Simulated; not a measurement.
HfN:
```xyz
4
Lattice="-1.4778 1.4778 5.3668 1.4778 -1.4778 5.3668 1.4778 1.4778 -5.3668" Properties=species:S:1:pos:R:3 pbc="T T T"
Hf     0.0000     0.0000     0.0439
Hf     0.0000     1.4778     2.7273
N      0.0000     0.0000     4.4213
N      1.4778     0.0000     1.7378
```

Relaxed with PBEsol. Special points in fractions of this cell's reciprocal vectors: Γ (0.000, 0.000, 0.000); X (0.000, 0.000, 0.500); P (0.250, 0.250, 0.250); N (0.000, 0.500, 0.000); M (0.500, 0.500, -0.500); S (0.269, 0.731, -0.269); S0 (-0.269, 0.269, 0.269); R (-0.038, 0.038, 0.500); G (0.500, 0.500, -0.038).

Question: List the band energies nearest the Fermi level at these points for PBEsol (plane waves, PAW).

Answer: In eV from the Fermi level; about four levels below and three above (degenerate sets whole), none deeper than 8.9 eV; points with the same levels are listed once.

```
k                    below                above
-  -----------------------  -------------------
Γ  -2.35 -2.35 -1.71 -1.58       2.42 2.90 3.87
X  -5.52 -5.52 -3.67 -3.67  0.54 0.54 4.73 4.73
P  -5.27 -5.27 -3.82 -3.82  0.59 0.59 4.72 4.72
N  -3.81 -2.89 -2.81 -1.19       0.24 3.08 3.39
M  -2.26 -2.26 -1.81 -1.81  4.02 4.02 5.47 5.47
S  -3.78 -2.97 -2.84 -1.28       0.51 2.72 3.33
R  -5.46 -5.46 -3.65 -3.65  0.53 0.53 4.69 4.69
```

Space group I4_1md. A made-up cell: these elements were put on the sites of a structure type; neither database checked (COD, Materials Project) lists it. It is not the phase usual at ambient conditions (space group No. 225). The PBEsol relaxation kept the symmetry of its start; whether a distortion lowers the energy is not shown. No spin polarisation was allowed. Spin–orbit coupling is left out wherever it is not named.

Potentials: the earlier of the program's two PAW sets. The files were generated under PBE; for other functionals the program regenerates the frozen cores, and for LDA and PBEsol the local potential too.
